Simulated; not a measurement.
Data:

K$_{2}$CoI$_{4}$:
```yaml
crystal:
  lattice:
    - [7.81992, 0.00000, 0.00000]
    - [0.00000, 8.12109, 0.00000]
    - [-3.01330, 0.00000, 9.17163]
  atoms:
    - { symbol: K, position: [0.21963, 0.75000, 0.55217] }
    - { symbol: K, position: [0.78037, 0.25000, 0.44783] }
    - { symbol: K, position: [0.26269, 0.75000, 0.06846] }
    - { symbol: K, position: [0.73731, 0.25000, 0.93154] }
    - { symbol: Co, position: [0.78056, 0.75000, 0.70060] }
    - { symbol: Co, position: [0.21944, 0.25000, 0.29940] }
    - { symbol: I, position: [0.59991, 0.75000, 0.42529] }
    - { symbol: I, position: [0.40009, 0.25000, 0.57471] }
    - { symbol: I, position: [0.00221, 0.99995, 0.24066] }
    - { symbol: I, position: [0.99779, 0.00005, 0.75934] }
    - { symbol: I, position: [0.99779, 0.49995, 0.75934] }
    - { symbol: I, position: [0.00221, 0.50005, 0.24066] }
    - { symbol: I, position: [0.58496, 0.75000, 0.87372] }
    - { symbol: I, position: [0.41504, 0.25000, 0.12628] }
```
The run is spin-polarised; directions of the spins, atom by atom: 0 0 0 0 ↑ ↑ 0 0 0 0 0 0 0 0.

This is the r²SCAN-relaxed structure. x, y and z are the axes in which the lattice vectors are written.

Task: All from r²SCAN in a plane-wave PAW code, unless another level is named. Predict the hole effective mass.

Result: 2.3, 2.6, 6.3 mₑ (principal values).

Task: Next, the formation energy from the elements (no fitted shifts)?

Result: -1110 meV/atom.

Task: Give the valence-band maximum.

Result: off the standard path, at k = (0.188, 0.000, 0.083) in fractions of the reciprocal vectors.

Task: And the conduction-band minimum?

Result: at A (k = 0.500, 0.000, 0.500 in fractions of the reciprocal vectors).

Space group P2_1/m. The workflow started from a Materials Project entry (that database holds measured and hypothetical structures alike); the Crystallography Open Database copy checked does not list it. Its standing as an ambient phase is unchecked. The r²SCAN relaxation kept the symmetry of its start; whether a distortion lowers the energy is not shown. The final state is ferromagnetic, chosen from 2 collinear starts compared on coarse meshes (ties went to the first, and starts can fall back to one state), not a proven ground state. Other orbital occupations within this spin state were not tried. No Hubbard U is applied. The references are the lowest solids computed at this level, not always the standard phases. Scalar-relativistic: spin–orbit coupling is off unless named, which matters more the heavier the elements.

Potentials: the later of the program's two PAW sets.

Edges and masses are those of Kohn–Sham bands, whose gap is no quasiparticle gap.
